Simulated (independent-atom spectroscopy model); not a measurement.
# Ion backscattering of Li₄Ni₃Sn₃Sb₂O₁₆

Material: Li₄Ni₃Sn₃Sb₂O₁₆, density 5.504 g/cm³ (from a DFT-relaxed cell). Calculated for a thin film: kinematic factor at the mean atomic weight, Rutherford cross section in the laboratory frame with L'Ecuyer screening, area = atoms × cross section. Energy loss, isotope splitting and nuclear resonances are left out, resolution is ideal, and atoms about as light as the ion give no peak.

Conditions: 1 MeV ⁴He ions, scattering angle 170°.

| energy (keV) | assignment | relative intensity | kinematic factor | cross section (b/sr) |
| --- | --- | --- | --- | --- |
| 73 | Li | 0.22 | 0.0733 | 0.0213 |
| 362 | O | 12.3 | 0.3625 | 0.296 |
| 763 | Ni | 31.5 | 0.7625 | 4.05 |
| 875 | Sn | 100.0 | 0.8747 | 12.9 |
| 878 | Sb | 69.3 | 0.8776 | 13.4 |

Q: How do the shares of the listed intensity compare with the atomic fractions?

A: Sn: 46.9 % of the intensity, 10.7 % of the atoms; Sb: 32.5 % of the intensity, 7.1 % of the atoms; Ni: 14.7 % of the intensity, 10.7 % of the atoms; O: 5.7 % of the intensity, 57.1 % of the atoms; Li: 0.1 % of the intensity, 14.3 % of the atoms. The Rutherford cross section grows roughly as Z².
